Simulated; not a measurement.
SiS$_{2}$:
```cif
data_S4Si2
_chemical_formula_sum 'S4 Si2'
_space_group_name_H-M_alt 'P 1'
_space_group_IT_number 1
_cell_length_a 5.87785
_cell_length_b 5.87785
_cell_length_c 5.87785
_cell_angle_alpha 121.458
_cell_angle_beta 85.243
_cell_angle_gamma 124.129
loop_
_space_group_symop_operation_xyz
  'x, y, z'
loop_
_atom_site_label
_atom_site_type_symbol
_atom_site_fract_x
_atom_site_fract_y
_atom_site_fract_z
_atom_site_occupancy
S1 S 0.87252 0.79265 0.66517 1
S2 S 0.37252 0.70735 0.07987 1
S3 S 0.62748 0.29265 0.92013 1
S4 S 0.12748 0.20735 0.33483 1
Si1 Si 0.75000 0.75000 0.00000 1
Si2 Si 0.25000 0.25000 0.00000 1
```

Relaxed with LDA.

**Question.** Decompose the optical modes at the zone centre into irreducible representations, and say which are infrared and Raman allowed.

**Answer.** Point group mmm: Γ_opt = 2Ag + Au + 3B1g + B1u + 2B2g + 2B2u + 2B3g + 2B3u. Infrared: B1u, B2u, B3u. Raman: Ag, B1g, B2g, B3g.

**Question.** Assign frequencies (DFPT, LDA in a plane-wave PAW code; without the LO–TO term).

**Answer.** B1g 70, Ag 128, B3g 166, B2g 174, B3u 176, B2u 188, B1g 332, Au 355, Ag 421, B2g 422, B3g 436, B1u 463, B2u 560, B3u 576, B1g 613 cm⁻¹.

Subscripts of B labels follow the axes of the standard setting.

Space group Ibam. Symmetry was held in the LDA relaxation. A crystal of weakly bound chains computed without a dispersion correction: the cell and the soft elastic constants depend strongly on that.

Potentials: the later of the program's two PAW sets.
